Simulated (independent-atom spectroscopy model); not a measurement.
X-ray reflectivity of BN / AlN / SiC

Calculated: specular X-ray reflectivity by Parratt recursion with Névot-Croce roughness and Henke factors; no beam divergence or background; θ is the grazing angle of incidence, not 2θ. Photon energy 6930.3 eV; layers from the top.

```tsv
layer	density (g/cm³)	thickness (nm)	roughness of its top (nm)
BN	1.86	1.66	0.29
AlN	3.22	8	0.16
SiC	3.21	substrate	0.65
```

(θ (°), log₁₀ R): (0.100, 0.00), (0.150, -0.01), (0.200, -0.01), (0.250, -0.02), (0.300, -0.10), (0.350, -1.01), (0.400, -1.44), (0.450, -1.76), (0.500, -2.01), (0.550, -2.22), (0.600, -2.41), (0.650, -2.60), (0.700, -2.78), (0.750, -2.96), (0.800, -3.14), (0.850, -3.32), (0.900, -3.48), (0.950, -3.64), (1.000, -3.80), (1.050, -3.94), (1.100, -4.09), (1.150, -4.25), (1.200, -4.42), (1.250, -4.62), (1.300, -4.84), (1.350, -5.09), (1.400, -5.38), (1.450, -5.71), (1.500, -6.07), (1.550, -6.33), (1.600, -6.35), (1.650, -6.20), (1.700, -6.02), (1.750, -5.86), (1.800, -5.72), (1.850, -5.60), (1.900, -5.50), (1.950, -5.43), (2.000, -5.37), (2.050, -5.33), (2.100, -5.30), (2.150, -5.29), (2.200, -5.28), (2.250, -5.27), (2.300, -5.27), (2.350, -5.27), (2.400, -5.27), (2.450, -5.28), (2.500, -5.29), (2.550, -5.30)

The reflectivity stays below one half from 0.35° on. Away from its ends the grid shows 1 minimum deeper than 0.02 in log₁₀ R, and log₁₀ R is -5.3 at 2.55°.
